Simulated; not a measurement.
Here is the system:

ZrMnF6:
```yaml
crystal:
  lattice:
    - [0.00000, 4.11653, 4.11653]
    - [4.11653, 0.00000, 4.11653]
    - [4.11653, 4.11653, 0.00000]
  atoms:
    - { symbol: Zr, position: [0.50000, 0.50000, 0.50000] }
    - { symbol: Mn, position: [0.00000, 0.00000, 0.00000] }
    - { symbol: F, position: [0.74466, 0.25534, 0.25534] }
    - { symbol: F, position: [0.25534, 0.74466, 0.74466] }
    - { symbol: F, position: [0.25534, 0.74466, 0.25534] }
    - { symbol: F, position: [0.74466, 0.25534, 0.74466] }
    - { symbol: F, position: [0.25534, 0.25534, 0.74466] }
    - { symbol: F, position: [0.74466, 0.74466, 0.25534] }
```
The run is spin-polarised.

This is the r²SCAN-relaxed structure.

Question: All from plane-wave PAW r²SCAN, unless another level is named. Estimate the Bader charges in the ferromagnetic state.

Answer: Zr +2.90, Mn +1.69, F -0.77 e.

Space group Fm-3m. The first step of the workflow began from a Materials Project structure, measured or hypothetical; the Crystallography Open Database copy checked does not list it. Whether it is the stable phase at ambient conditions was not checked. Symmetry was held in the r²SCAN relaxation; its stability against distortions is not shown here. Magnetic state: ferromagnetic, chosen from 3 collinear starts compared on coarse meshes (near-ties went to the first; the two antiferromagnetic starts came out marginally lower in energy), not a proven ground state. Other orbital occupations within this spin state were not tried. No Hubbard U is applied.

Potentials: the later of the program's two PAW sets.
